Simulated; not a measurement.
YOF:
```cif
data_F6O6Y6
_chemical_formula_sum 'Y6 O6 F6'
_space_group_name_H-M_alt 'R-3m :H'
_space_group_IT_number 166
_space_group_name_Hall '-R 3 2"'
_cell_length_a 3.73770
_cell_length_b 3.73770
_cell_length_c 18.57316
_cell_angle_alpha 90.000
_cell_angle_beta 90.000
_cell_angle_gamma 120.000
loop_
_atom_site_label
_atom_site_type_symbol
_atom_site_symmetry_multiplicity
_atom_site_Wyckoff_symbol
_atom_site_fract_x
_atom_site_fract_y
_atom_site_fract_z
_atom_site_occupancy
Y1 Y 6 c 0.00000 0.00000 0.25820 1
O1 O 6 c 0.00000 0.00000 0.37881 1
F1 F 6 c 0.00000 0.00000 0.13043 1
```
(The calculation used a cell of 6 atoms; values per cell refer to that cell.)

Relaxed at zero pressure with plane-wave PAW LDA.

Task: The volume is lowered by 6 % and shape and atoms relax at that volume. What pressure results, and how do the axes share the change?

Result: 11.4 GPa; a -1.9 %, b -1.9 %, c -2.3 %; the energy rises by 25 meV/atom.

Task: The gap sampled on the k-mesh is 4.96 eV before. And after?

Result: 5.05 eV.

Task: Give the new structure.

Result: 
Space group R-3m, hexagonal axes (No. 166); a = 3.6659 Å, b = 3.6659 Å, c = 18.1489 Å, α = 90.00°, β = 90.00°, γ = 120.00°

| atom | site | symmetry | x | y | z |
|---|---|---|---|---|---|
| Y | 6c | 3m | 0.0000 | 0.0000 | 0.2576 |
| O | 6c | 3m | 0.0000 | 0.0000 | 0.3793 |
| F | 6c | 3m | 0.0000 | 0.0000 | 0.1306 |

The phase is kept; no other phase was compared at this pressure.

The first step of the workflow began from a Materials Project structure, measured or hypothetical; the Crystallography Open Database files this formula in space group No. 166, but the cells were not matched. Whether it is the stable phase at ambient conditions was not checked. Symmetry was held in the LDA relaxation; its stability against distortions is not shown here. No spin polarisation was allowed. Spin–orbit coupling is left out wherever it is not named.

Potentials: the earlier of the program's two PAW sets. The files were generated under PBE; for other functionals the program regenerates the frozen cores, and for LDA and PBEsol the local potential too.
